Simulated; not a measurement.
PrN:
```yaml
crystal:
  lattice:
    - [0.00000, 2.48466, 2.48466]
    - [2.48466, 0.00000, 2.48466]
    - [2.48466, 2.48466, 0.00000]
  atoms:
    - { symbol: N, position: [0.50000, 0.50000, 0.50000], spin: -0.2 }
    - { symbol: Pr, position: [0.00000, 0.00000, 0.00000], spin: 2.0 }
```

Relaxed with PBEsol. Special points in fractions of this cell's reciprocal vectors: Γ (0.000, 0.000, 0.000); X (0.500, 0.000, 0.500); U (0.625, 0.250, 0.625); K (0.375, 0.375, 0.750); L (0.500, 0.500, 0.500); W (0.500, 0.250, 0.750).

List the band energies nearest the Fermi level at these points for the unnamed program at the PBEsol level (PAW).

In eV from the Fermi level; about four levels below and three above (degenerate sets whole), none deeper than 8.9 eV; points with the same levels are listed once.

```tsv
k	below	above
Γ ↑	-1.94 -1.94 -1.94 -0.18	0.31 0.31 0.31
X ↑	-1.50 -1.50 -1.36 -0.74 -0.07	0.18 0.18 0.26
U ↑	-2.23 -1.16 -0.38 -0.08	0.20 0.23 0.23
L ↑	-3.39 -3.39 -0.10 -0.10	0.06 0.32 0.40 0.40
W ↑	-1.41 -1.41 -0.17 -0.17	0.20 0.20 0.41
Γ ↓	-1.78 -1.78 -1.78	0.79 1.74 1.74 1.74
X ↓	-1.29 -1.29 -0.82 -0.72	1.17 1.32 1.37 1.37
U ↓	-2.55 -2.19 -1.09	0.49 1.10 1.29
L ↓	-4.41 -3.40 -3.40	0.98 1.18 1.18
W ↓	-3.17 -1.30 -1.30	0.88 0.88 1.32 1.32
```

Space group Fm-3m (rock salt). The workflow started from an entry of the Crystallography Open Database (COD). Its standing as an ambient phase is unchecked. The PBEsol relaxation kept the symmetry of its start; its stability against distortions is not shown here. Spin order of the final state: ferromagnetic, the only order run, not a proven ground state. The cell computed holds one magnetic atom, so no antiferromagnetic order was within reach. The 4f shell is in the valence, and the state reached may lie above the lowest one. No Hubbard U is applied. Spin–orbit coupling is left out wherever it is not named.

Potentials: the later of the program's two PAW sets.
